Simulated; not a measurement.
CoPtRh (P3m1), relaxed with PBE (plane waves, PAW): a = 2.7040 Å, b = 2.7040 Å, c = 6.5626 Å, α = 90.00°, β = 90.00°, γ = 120.00°.

```
Quantity                                            Value
--------------------------------  -----------------------
ΔH_f (eV/atom)                                       0.00
spin order, net moment (μB/atom)  ferromagnetic; net 0.92
```

Task: The same phase is relaxed and computed with r²SCAN in the same code. What are the cell and these values now?

Result: a = b = 2.6877 Å, c = 6.5416 Å, α = β = 90.00°, γ = 120.00°.

ΔH_f (eV/atom): -0.03
spin order, net moment (μB/atom): ferromagnetic; net 1.11

Spin orders computed, not proven ground states: CoPtRh, P3m1 (Co on 1a, Pt on 1b, Rh on 1c) with PBE ferromagnetic; CoPtRh, P3m1 (Co on 1a, Pt on 1b, Rh on 1c) with r²SCAN ferromagnetic. Typed or built starts, not in the databases checked: CoPtRh, P3m1 (Co on 1a, Pt on 1b, Rh on 1c). All cells were relaxed under the symmetry of their starts (and spin orders); stability against distortions was not tested throughout. Scalar-relativistic: spin–orbit coupling is off unless named, which matters more the heavier the elements.

Potentials: the later of the program's two PAW sets.

The program is a plane-wave DFT code.

Formation energies count from the lowest solids of the elements computed at the same level, not from gases.
